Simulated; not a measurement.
# Two inputs for La4Pb3

This input was run with an electronic-structure code:

```yaml
crystal:
  lattice:
    - [-4.9629579964, 4.9629579964, 4.9629579964]
    - [4.9629579964, -4.9629579964, 4.9629579964]
    - [4.9629579964, 4.9629579964, -4.9629579964]
  atoms:
    - { symbol: La, position: [0.1372176, 0.5, 0.0] }
    - { symbol: La, position: [0.6372176, 0.5, 0.0] }
    - { symbol: La, position: [0.5, 0.0, 0.6372176] }
    - { symbol: La, position: [0.3627824, 0.3627824, 0.3627824] }
    - { symbol: La, position: [0.5, 0.0, 0.1372176] }
    - { symbol: La, position: [0.0, 0.6372176, 0.5] }
    - { symbol: La, position: [0.8627824, 0.8627824, 0.8627824] }
    - { symbol: La, position: [0.0, 0.1372176, 0.5] }
    - { symbol: Pb, position: [0.375, 0.625, 0.75] }
    - { symbol: Pb, position: [0.875, 0.25, 0.125] }
    - { symbol: Pb, position: [0.625, 0.75, 0.375] }
    - { symbol: Pb, position: [0.125, 0.875, 0.25] }
    - { symbol: Pb, position: [0.25, 0.125, 0.875] }
    - { symbol: Pb, position: [0.75, 0.375, 0.625] }
kpoints:
  mp_grid: { grid: [5, 5, 5] }
scf:
  occupations: { method: fermi_dirac, width: 0.05 }
hamiltonian:
  xc: pbe
  pseudopotentials: { kind: paw }
output:
  forces: true
  stress: true
  populations: true
  efg: { quadrupole_moments_barn: { La: 0.206 }, contact_densities: true }
total_charge: -1
basis:
  xc_grid: 4
```

It converged. Of its output the block on the nuclei alone is shown, without the SCF iterations, energies, forces and stress (one atom of each set):

```
--- PAW observables at the nuclei: V_zz in 10²¹ V/m², potentials from the cell's mean, atoms counted from 1 ---
  atom   1  La V_zz =    -4.236259   η = 0.0000   by run symmetry: allowed   C_q = -21.1010 MHz
            electrostatic potential = -9875.854902 V   contact ρ = 2247077.267162 e/Å³
  atom   9  Pb V_zz =   +12.708928   η = 0.0000   by run symmetry: allowed
            electrostatic potential = -17481.376243 V   contact ρ = 16532055.402232 e/Å³
```

Problem. Can these gradients be trusted, and how do they compare with a run on standard settings?

Solution. Only as results of these settings. Against the standard input the change is `total_charge`: not typed → -1; `basis.xc_grid`: not typed → 4. A site carries the number of its first atom; V_zz in 10²¹ V/m².

```tsv
site	atom	V_zz standard	η standard	V_zz here	η here
La	1	-4.48	0.00	-4.24	0.00
Pb	9	12.61	0.00	12.71	0.00
```

The largest change of V_zz is on La, from -4.48 to -4.24. In per cent, |V_zz| changes by -5 on La, +1 on Pb (all sites that start above 2). The changed cell holds a charge of -1 on a uniform background, so it isn't the neutral crystal. SCF iterations: 6 and 8.

On the reference run: With no gap above 0.1 eV, as in a metal, the gradients can converge slowly in k. Spin–orbit coupling is left out, which by the program's warning shifts gradients at and beside Pb by some per cent, and by up to a factor of two.

Of two timed runs behind this (inputs of 14 atoms), the shorter took 1.8 min of wall time and the longer 1.9 min, on one thread of Arm Neoverse V1. Launch command: `dft run input.yaml --threads 1 --pin off --max-ram 2560MiB --backend cpu --events-out ev --progress --plain --runs-dir out`. The hosts were shared, so the times are rough. The program was a development build.
